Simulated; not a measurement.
A starting guess for BeS:

```yaml
crystal:
  lattice:
    - [3.38109, 0.00000, 0.00000]
    - [-1.69054, 2.92811, 0.00000]
    - [0.00000, 0.00000, 4.71241]
  atoms:
    - { symbol: Be, position: [0.00000, 0.00000, 0.00000] }
    - { symbol: Be, position: [0.00000, 0.00000, 0.50000] }
    - { symbol: S, position: [0.33333, 0.66667, 0.25000] }
    - { symbol: S, position: [0.66667, 0.33333, 0.75000] }
```

Problem. What pressure does plane-wave PAW PBE find here?

Solution. 7.5 GPa.

Problem. Cell and atoms are relaxed under the start's symmetry. What changes?

Solution. The volume grows by 6.1 % and the energy changes by -96 meV/atom; space group P6_3/mmc. Structure at the end of this first relaxation, on a coarse k-mesh:
```yaml
crystal:
  lattice:
    - [3.30086, 0.00000, 0.00000]
    - [-1.65043, 2.85862, 0.00000]
    - [0.00000, 0.00000, 5.24662]
  atoms:
    - { symbol: Be, position: [0.00000, 0.00000, 0.00000] }
    - { symbol: Be, position: [0.00000, 0.00000, 0.50000] }
    - { symbol: S, position: [0.33333, 0.66667, 0.25000] }
    - { symbol: S, position: [0.66667, 0.33333, 0.75000] }
```

This is a known high-pressure phase of the composition, computed here at zero pressure and temperature. Symmetry was held in the PBE relaxation; whether a distortion lowers the energy is not shown.

Potentials: the later of the program's two PAW sets.
